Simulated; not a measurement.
Data:

P₂W:
```cif
data_P4W2
_chemical_formula_sum 'P4 W2'
_space_group_name_H-M_alt 'P 1'
_space_group_IT_number 1
_cell_length_a 5.78525
_cell_length_b 5.78525
_cell_length_c 4.95543
_cell_angle_alpha 90.000
_cell_angle_beta 90.000
_cell_angle_gamma 148.413
loop_
_space_group_symop_operation_xyz
  'x, y, z'
loop_
_atom_site_label
_atom_site_type_symbol
_atom_site_fract_x
_atom_site_fract_y
_atom_site_fract_z
_atom_site_occupancy
P1 P 0.07009 0.92991 0.38277 1
P2 P 0.92991 0.07009 0.88277 1
P3 P 0.79703 0.20297 0.20056 1
P4 P 0.20297 0.79703 0.70056 1
W1 W 0.40685 0.59315 0.49967 1
W2 W 0.59315 0.40685 0.99967 1
```

This is the PBEsol-relaxed structure.

Q: All from the unnamed program at the PBEsol level (PAW), unless another level is named. Give the electronic character.

A: metallic (no gap).

Q: What about the density of states at the Fermi level?

A: 0.20 states/eV per atom (mean over ±0.08 eV).

Q: Next, the formation energy from the elements (no fitted shifts)?

A: -47 kJ/mol of atoms.

Q: Give the gap with spin–orbit coupling.

A: none (metallic).

Space group Cmc2_1. The workflow started from a Materials Project entry (that database holds measured and hypothetical structures alike); the Crystallography Open Database files this formula in space group No. 36, but the cells were not matched. Its standing as an ambient phase is unchecked. Symmetry was held in the PBEsol relaxation; of distortions, only those at the zone centre were tested. The run is not spin-polarised. The references are the lowest solids computed at this level, not always the standard phases. Scalar-relativistic: spin–orbit coupling is off unless named, which matters more the heavier the elements.

Potentials: the earlier of the program's two PAW sets. The files were generated under PBE; for other functionals the program regenerates the frozen cores, and for LDA and PBEsol the local potential too.
